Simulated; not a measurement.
## Is this YAl2N3 stable against decomposition?

Theory: DFT PBE, scalar-relativistic, plane waves, PAW. Settings: cutoff 420 eV, Γ-centred meshes spaced at most about 0.3 Å⁻¹ (2π included), Gaussian smearing. No spin polarisation.

Energies over the elements count from the elements' standard structures at the same level (N₂ as a molecule), with no fitted energy shifts.

These are static total energies at zero pressure.

The competitors are the elements and 8 reference phases of this chemical system (from databases or known types: AlN, Y2Al, Y3Al2, YAl, YAl2, YAl2N3, YAl3, YN), relaxed at the same level; other known phases may be missing.

The candidate was reached from: Y and Al ordered on wurtzite sites.

```cif
data_structure
_symmetry_space_group_name_H-M 'P6_3mc'
_symmetry_Int_Tables_number 186
_cell_length_a 3.3374
_cell_length_b 3.3374
_cell_length_c 16.2290
_cell_angle_alpha 90.000
_cell_angle_beta 90.000
_cell_angle_gamma 120.000
_cell_volume 156.54
loop_
_atom_site_label
_atom_site_type_symbol
_atom_site_symmetry_multiplicity
_atom_site_Wyckoff_symbol
_atom_site_fract_x
_atom_site_fract_y
_atom_site_fract_z
_atom_site_occupancy
Y1 Y 2 b 0.33333 0.66667 0.33230 1
Al1 Al 2 b 0.33333 0.66667 0.01153 1
Al2 Al 2 b 0.33333 0.66667 0.65927 1
N1 N 2 b 0.33333 0.66667 0.12867 1
N2 N 2 b 0.33333 0.66667 0.47766 1
N3 N 2 b 0.33333 0.66667 0.77557 1
```

Question: Into what would it decompose?

Answer: Its formation energy is -1.190 eV/atom. The lowest competing mixture at this composition is this:

```
phase       space group         source  share of atoms  ΔE_f (eV/atom)
  AlN  P6_3mc (No. 186)            COD          0.6667          -1.368
   YN   Fm-3m (No. 225)  textbook type          0.3333          -1.699
```

The mixture lies at -1.478 eV/atom, and the candidate lies 0.29 eV/atom above it. The candidate matches no cell in the subsets of the Crystallography Open Database and the Materials Project at hand. The margin is far too high for a likely synthesis.
